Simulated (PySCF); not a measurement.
Data sheet of HClTe (SMILES Cl[TeH])

```csv
quantity,value,level,conditions
dipole moment,2.02 D,"CAM-B3LYP/def2-TZVPD, PySCF",[1]
dipole moment,2.11 D,"M06-2X/def2-TZVPD, PySCF",[1]
highest occupied level,-7.96 eV,"CAM-B3LYP/def2-TZVPD, PySCF",[1]
highest occupied level,-7.84 eV,"M06-2X/def2-TZVPD, PySCF",[1]
mean static polarisability,56.1 bohr³,"CAM-B3LYP/def2-TZVPD, PySCF",[1]
mean static polarisability,55.6 bohr³,"M06-2X/def2-TZVPD, PySCF",[1]
orbital gap,6.22 eV,"CAM-B3LYP/def2-TZVPD, PySCF",[1]
orbital gap,6.05 eV,"M06-2X/def2-TZVPD, PySCF",[1]
```

[1] gas phase, geometry B3LYP-D3(BJ)/def2-TZVP.

Read each number with its level of theory.
